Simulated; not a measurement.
Starting cell, Sn (beta-Sn type, space group I4_1/amd):

```yaml
crystal:
  lattice:
    - [-2.91651, 2.91651, 1.57919]
    - [2.91651, -2.91651, 1.57919]
    - [2.91651, 2.91651, -1.57919]
  atoms:
    - { symbol: Sn, position: [0.75000, 0.25000, 0.50000] }
    - { symbol: Sn, position: [0.00000, 0.00000, 0.00000] }
```

In this cell atom 1 (Sn, nearest neighbour Sn at 3.022 Å; its periodic images, 3.16 Å or more away, move with it) is moved by u·(1.000, 0.000, 0.000) + v·(0.000, 1.000, 0.000); the rest is frozen.

The numbers are results of PBEsol (plane waves to 420 eV, PAW, scalar-relativistic), not measurements. k mesh 13×13×13 (Γ-centred), Fermi-Dirac smearing 0.05 eV. E stands for the smeared free energy. With partly filled bands, energies and forces of such displacements shift with the k mesh and the smearing. Sn was relaxed with its symmetry unable to fall. The zero of ΔE is the undisplaced structure. Axes are in Å.

Q: What ΔE (meV/cell) does the calculation give at all points of the grid u = -0.760, -0.380, 0.000, 0.380, 0.760 by v = -0.760, -0.380, 0.000, 0.380, 0.760?

A: ΔE (meV/cell), with u across and v down:

```csv
v \ u,-0.760,-0.380,0.000,0.380,0.760
-0.760,2438,1963,1996,1963,2438
-0.380,1963,584,328,584,1963
0.000,1996,328,0,328,1996
0.380,1963,584,328,584,1963
0.760,2438,1963,1996,1963,2438
```

(For displaced atoms, the force is minus the slope of the energy, and its curvature is a force constant, which sets phonon frequencies.)
